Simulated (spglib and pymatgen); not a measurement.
Space group Pm-3m (No. 221); a = 3.0869 Å, b = 3.0869 Å, c = 3.0869 Å, α = 90.00°, β = 90.00°, γ = 90.00°

| atom | site | symmetry | x | y | z |
|---|---|---|---|---|---|
| Mg | 1a | m-3m | 0.0000 | 0.0000 | 0.0000 |
| Rh | 1b | m-3m | 0.5000 | 0.5000 | 0.5000 |

### Question
What layers does a cut along (111) meet, and what is the surface unit cell?

### Answer
Surface mesh 4.365 Å × 4.365 Å, angle 120.0°, area 16.50 Å². The stacking repeats (up to a lateral shift) every 1.782 Å. Layers (atoms within 0.1 Å grouped), per mesh:

```json
[
 {"layer": "1", "height (Å)": "0.00", "atoms": "Mg", "gap to next (Å)": "0.89"},
 {"layer": "2", "height (Å)": "0.89", "atoms": "Rh", "gap to next (Å)": "0.89"}
]
```

The structure is the DFT-relaxed one (GGA, GGA+U or r2SCAN) of Materials Project entry mp-1172. By spglib and pymatgen, symprec 0.01 Å.
